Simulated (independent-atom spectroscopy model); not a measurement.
## Ion backscattering of CsCrBr₃

Material: CsCrBr₃, density 4.347 g/cm³ (from a cell in the Crystallography Open Database). Calculated for a thin film: kinematic factor at the mean atomic weight, Rutherford cross section in the laboratory frame with L'Ecuyer screening, area = atoms × cross section. Energy loss, isotope splitting and nuclear resonances are left out, resolution is ideal, and atoms about as light as the ion give no peak.

Conditions: 2 MeV ⁴He ions, scattering angle 160°.

```
energy (keV)  assignment  relative intensity  kinematic factor  cross section (b/sr)
        1483          Cr                15.6            0.7414                 0.782
        1646          Br               100.0            0.8232                  1.67
        1779          Cs                82.2            0.8897                  4.12
```
